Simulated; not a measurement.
Q: Each is relaxed and computed with an electronic-structure code at the r²SCAN level (PAW). Which is the only metal?
A. LaSi2Ir2, I4/mmm (Si on 4e, Ir on 4d, La on 2a)
B. SiO2, P3_121 (Si on 3b, O on 6c)
C. SiC, P6_422 (Si on 3c, C on 3d)
D. SnF4, I4/mmm (Sn on 2a, F on 4e, F on 4c)

A: A, LaSi2Ir2, I4/mmm (Si on 4e, Ir on 4d, La on 2a). LaSi2Ir2: metal; SiO2: gap 6.60 eV (indirect); SnF4: gap 4.20 eV (indirect); SiC: gap 1.18 eV (indirect). Typed or built starts, not in the databases checked: SiC, P6_422 (Si on 3c, C on 3d). Not the usual ambient phase: SiC, P6_422 (Si on 3c, C on 3d). Standing as an ambient phase not checked: LaSi2Ir2, I4/mmm (Si on 4e, Ir on 4d, La on 2a); SnF4, I4/mmm (Sn on 2a, F on 4e, F on 4c). Weakly bound layers, chains or molecules computed without a dispersion correction, so cells and soft constants are ill determined: SnF4, I4/mmm (Sn on 2a, F on 4e, F on 4c). All cells were relaxed under the symmetry of their starts (and spin orders); stability against distortions was not tested throughout. Rows with no word on spin ran without spin polarisation. Spin–orbit coupling is left out wherever it is not named.

Potentials: the later of the program's two PAW sets.
